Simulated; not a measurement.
Total density of states per atom from the unnamed program at the r²SCAN level (PAW), in 0.25 eV bins, energy from the Fermi level:

(E (eV), states/eV/atom): (-7.85, 0.24); (-7.60, 0.41); (-7.35, 0.36); (-7.10, 0.20); (-6.85, 0.11); (-6.60, 0.03); (-6.35, 0.00); (-6.10, 0.00); (-5.85, 0.00); (-5.60, 10.2); (-5.35, 3.82); (-5.10, 0.03); (-4.85, 0.08); (-4.60, 0.16); (-4.35, 0.26); (-4.10, 0.39); (-3.85, 0.44); (-3.60, 0.52); (-3.35, 0.60); (-3.10, 0.55); (-2.85, 0.58); (-2.60, 0.78); (-2.35, 1.03); (-2.10, 0.96); (-1.85, 0.68); (-1.60, 0.46); (-1.35, 0.47); (-1.10, 0.42); (-0.85, 0.35); (-0.60, 0.37); (-0.35, 0.43); (-0.10, 0.49); (0.15, 0.56); (0.40, 0.64); (0.65, 0.48); (0.90, 0.55); (1.15, 0.88); (1.40, 2.61); (1.65, 9.51); (1.90, 2.10); (2.15, 0.82); (2.40, 0.87); (2.65, 0.86); (2.90, 0.75); (3.15, 1.01); (3.40, 1.23); (3.65, 0.91)

### Question
Which compound is it?
A) AlN, NiAs type
B) CdS, rock salt
C) BeTe, zinc blende
D) GdGe, Cmcm (Gd on 4c, Ge on 4c)

### Answer
D, GdGe, Cmcm (Gd on 4c, Ge on 4c). Within 0.5 eV of the Fermi level: Gd 5d 66 %, Ge 4p 21 %. Projections are on Löwdin-orthogonalised atomic valence shells; empty p or d shells of many metals are not among them.

The first step of the workflow began from a Materials Project structure, measured or hypothetical; the Crystallography Open Database copy checked does not list it. Its standing as an ambient phase is unchecked. The r²SCAN relaxation kept the symmetry of its start; its stability against distortions is not shown here. Magnetic state: ferromagnetic, chosen from 2 collinear starts compared on coarse meshes (ties went to the first, and starts can fall back to one state), not a proven ground state. Caveat: open 4f shells can settle in a state that is not the lowest. Other orbital occupations within this spin state were not tried. No Hubbard U is applied. Scalar-relativistic: spin–orbit coupling is off unless named, which matters more the heavier the elements.

Potentials: the later of the program's two PAW sets.
